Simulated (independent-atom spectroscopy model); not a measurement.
Monte Carlo simulation with 6000 electron tracks, free-atom Dirac elastic cross sections and the Joy-Luo stopping power; no straggling, secondaries or channelling. Densities come from database cells, mostly DFT-relaxed, and some compounds are hypothetical. Beam energy 5 keV, normal incidence.

```
  material  density (g/cm³)  backscatter coefficient  depth holding 99 % of tracks (nm)
    Ni₂W₄C           16.104                     0.42                                 76
  CaMg₁₄Cd            2.159                     0.21                                400
InGaCu₂Se₄            5.471                     0.33                                190
    Sc₃InB            4.562                     0.31                                210
Sr₂CoBr₂O₂            4.842                     0.31                                210
  MgVCr₃S₈             3.29                     0.23                                260
   Ni₃Mo₃C            9.327                     0.33                                110
```

Timing: 7 timed runs behind this (inputs of 5 to 28 atoms) took 0.53 to 2.5 s of wall time each (median 0.67 s), on one thread of Intel Xeon at 2.6 GHz (Ice Lake). The hosts were shared with other jobs, which can slow a run.
